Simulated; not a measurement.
**Alloying ScAl₂ with B**

The calculation used an electronic-structure code, DFT PBEsol, scalar-relativistic, plane waves, PAW. Run with 420 eV cutoff, 8×8×6 k-mesh, Gaussian smearing of 0.10 eV, no spin polarisation.

Starting point, cell and atoms relaxed:

```yaml
crystal:
  lattice:
    - [3.76340, 3.76340, 0.00000]
    - [-3.76340, 3.76340, 0.00000]
    - [0.00000, 0.00000, 7.52680]
  atoms:
    - { symbol: Sc, position: [0.00000, 0.00000, 0.50000] }
    - { symbol: Sc, position: [0.50000, 0.50000, 0.00000] }
    - { symbol: Sc, position: [0.50000, 0.00000, 0.75000] }
    - { symbol: Sc, position: [0.00000, 0.50000, 0.25000] }
    - { symbol: Al, position: [0.25000, 0.00000, 0.12500] }
    - { symbol: Al, position: [0.75000, 0.50000, 0.62500] }
    - { symbol: Al, position: [0.50000, 0.25000, 0.37500] }
    - { symbol: Al, position: [0.00000, 0.75000, 0.87500] }
    - { symbol: Al, position: [0.50000, 0.75000, 0.37500] }
    - { symbol: Al, position: [0.00000, 0.25000, 0.87500] }
    - { symbol: Al, position: [0.75000, 0.00000, 0.12500] }
    - { symbol: Al, position: [0.25000, 0.50000, 0.62500] }
```

B takes some of the 8 Al sites (atoms counted from 1 in the order above); cell and atoms are relaxed within the symmetry of each ordered start. The mixing energy is per mixed site over the two end members in this structure and cell, which needn't be the stable phases, so a gain doesn't show that the mixture is stable. These are small ordered cells, not random alloys.

```tsv
x(B)	sites with B	ΔH_mix (meV/site)	V (Å³/atom)	excess V (%)	space group
0.000	none	0.0	17.77	0.00	Fd-3m (227)
0.250	7 11	186.0	15.61	-0.29	C2 (5)
0.375	5 11 12	226.1	14.34	-1.79	P2/m (10)
0.500	6 7 10 12	251.8	13.67	1.00	Pma2 (28)
0.750	5 6 7 8 10 12	-73.6	11.74	2.77	C2 (5)
1.000	all	0.0	9.31	0.00	Fd-3m (227)
```

Cost: 6 runs of about 49 core-minutes in all, on Arm Neoverse V2 (shared hosts).